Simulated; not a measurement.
ScCuO2:
```
CELL_PARAMETERS angstrom
      1.61134     0.93031     5.68496
     -1.61134     0.93031     5.68496
      0.00000    -1.86061     5.68496
ATOMIC_POSITIONS crystal
  Sc 0.50000 0.50000 0.50000
  Cu 0.00000 0.00000 0.00000
  O  0.89259 0.89259 0.89259
  O  0.10741 0.10741 0.10741
```

Relaxed with plane-wave PAW HSE06. Indices refer to the conventional cell of R-3m, a = 3.223 Å, b = 3.223 Å, c = 17.055 Å, α = 90.00°, β = 90.00°, γ = 120.00°.

### Question
Simulate the powder diffraction pattern (Cu Kα, λ = 1.54184 Å; lines above 1 %) up to 2θ = 90°.

### Answer
Simulated powder pattern, Cu Kα, λ = 1.54184 Å (kinematic, ideal powder, no thermal factors, no anomalous dispersion; the 30 strongest lines at most, above 1 %, up to 2θ = 90°):

```tsv
2θ (°)	d (Å)	I/Imax (%)	hkl
31.47	2.842	24	(0006)
32.51	2.754	20	(1 0 -1 1)
33.79	2.652	100	(0 1 -1 2)
38.55	2.335	33	(1 0 -1 4)
48.01	1.895	2.5	(0009)
49.67	1.835	1.5	(1 0 -1 7)
54.14	1.694	28	(0 1 -1 8)
57.17	1.611	27	(1 1 -2 0)
63.98	1.455	18	(1 0 -1 10)
65.70	1.421	3.3	(0 0 0 12)
66.73	1.402	15	(1 1 -2 6)
67.32	1.391	1.8	(0 2 -2 1)
68.08	1.377	11	(2 0 -2 2)
69.33	1.355	1.0	(0 1 -1 11)
71.08	1.326	5.3	(0 2 -2 4)
77.81	1.228	2.6	(1 1 -2 9)
82.64	1.168	7.0	(2 0 -2 8)
87.34	1.116	2.9	(0 1 -1 14)
```

The workflow started from a Materials Project entry (that database holds measured and hypothetical structures alike); the Crystallography Open Database files this formula in space group No. 166, but the cells were not matched. Whether it is the stable phase at ambient conditions was not checked. The cell was relaxed with HSE06 under the symmetry of its start; whether a distortion lowers the energy is not shown. No spin polarisation was allowed.

Potentials: the later of the program's two PAW sets.
